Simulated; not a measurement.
## Sr3Ca: what symmetry allows forces and stress to be

```xyz
4
Lattice="6.1134 0.0599 0.0599 0.0599 6.1134 -0.0599 0.0599 -0.0599 6.1134" Properties=species:S:1:pos:R:3 pbc="T T T"
Sr   -0.0357    3.1043    2.9131
Sr    3.2002    0.0955    3.1642
Sr    3.0091    2.9730    0.0955
Ca    0.0595   -0.0595   -0.0595
```

The calculation used an electronic-structure code, DFT PBEsol, scalar-relativistic, plane waves, PAW.

Settings: cutoff 420 eV, Γ-centred mesh 6×6×6 on the computed 4-atom cell, Gaussian smearing of 0.10 eV; no spin polarisation.

This distorted cell has space group R3, with 3 operations.

Question: Without a calculation: in which directions can each atom feel a force?

Answer: A force must be left unchanged by every operation that keeps its atom in place, so it lies in the space that those operations leave fixed. Atoms that the group maps onto each other feel forces of one size.
```tsv
atom	site symmetry	operations at the site	equivalent to atom	allowed force (Cartesian)
Sr1	1	1	1	any direction
Sr2	1	1	1	any direction
Sr3	1	1	1	any direction
Ca4	3.	3	4	along (0.58, -0.58, -0.58)
```

That leaves 4 independent force components of 12, tied by 1 condition that the forces sum to zero, so 3 remain. A relaxation in this cell that keeps the symmetry moves the atoms in these directions alone.

Question: And the stress tensor?

Answer: It must be invariant under the point group, which leaves 2 independent components: xx = yy, xx = zz, yy = zz, xz = xy. Further linear relations between components hold in this frame.

Question: Do the computed values obey this?

Answer: Yes. Forces (eV/Å):
```
Sr1  0.176 -0.099  0.196
Sr2 -0.196 -0.176 -0.099
Sr3  0.099  0.196 -0.176
Ca4 -0.079  0.079  0.079
```

Stress (GPa, compression positive, xx yy zz yz xz xy): -1.50 -1.50 -1.50 0.15 -0.15 -0.15. The program imposes the same operations on density, forces and stress, so this confirms the analysis and is no independent test of the calculation.

Timing: the PBEsol single point behind this (4 atoms in its input) took 43 s (wall time) on one thread (processor not recorded). The program was a development build.
